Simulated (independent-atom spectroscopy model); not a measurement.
**Photoelectron survey of Sr₂ReNiO₆**

Material: Sr₂ReNiO₆, density 7.04 g/cm³ (from a cell in the Crystallography Open Database). Peak areas are calculated for a homogeneous solid (computed cross sections, dipole angular factors, TPP-2M paths, tabulated binding energies of the elements, no chemical shifts). The TPP-2M gap parameter is set to 0, which shortens the paths if the solid is an insulator. Listed are full shells bound by more than 14 eV, with kinetic energy above 150 eV and area above 1 % of the strongest (a doublet is listed only if both partners pass the cuts on binding and kinetic energy, and then whole if its stronger partner passes 1 %); Auger lines and the 2s levels of N, O and F are left out, and shallow levels are bands in real solids.

Conditions: photon energy 1486.7 eV, 54.7° between source and analyser.

| binding energy (eV) | assignment | relative intensity |
| --- | --- | --- |
| 20.1 | Sr 4p3/2 | 8.0 |
| 21.6 | Sr 4p1/2 | 4.2 |
| 34.6 | Re 5p3/2 | 6.8 |
| 38.9 | Sr 4s | 4.6 |
| 40.5 | Re 4f7/2 | 48.0 |
| 42.9 | Re 4f5/2 | 37.7 |
| 45.6 | Re 5p1/2 | 3.0 |
| 66.2 | Ni 3p3/2 | 11.2 |
| 68.0 | Ni 3p1/2 | 5.8 |
| 83.0 | Re 5s | 3.1 |
| 110.8 | Ni 3s | 6.7 |
| 134.2 | Sr 3d5/2 | 44.1 |
| 136.0 | Sr 3d3/2 | 30.3 |
| 260.5 | Re 4d5/2 | 69.4 |
| 270.0 | Sr 3p3/2 | 60.2 |
| 273.9 | Re 4d3/2 | 47.5 |
| 280.3 | Sr 3p1/2 | 30.9 |
| 358.7 | Sr 3s | 24.6 |
| 446.8 | Re 4p3/2 | 32.7 |
| 518.7 | Re 4p1/2 | 12.3 |
| 532.0 | O 1s | 100.0 |
| 625.4 | Re 4s | 9.9 |
| 852.7 | Ni 2p3/2 | 60.1 |
| 870.0 | Ni 2p1/2 | 30.5 |
| 1008.6 | Ni 2s | 18.2 |

Q: How do the shares of the listed intensity compare with the atomic fractions?

A: Re: 38.1 % of the intensity, 10.0 % of the atoms; Sr: 29.1 % of the intensity, 20.0 % of the atoms; Ni: 18.7 % of the intensity, 10.0 % of the atoms; O: 14.1 % of the intensity, 60.0 % of the atoms. Subshell cross sections and mean free paths differ from peak to peak.
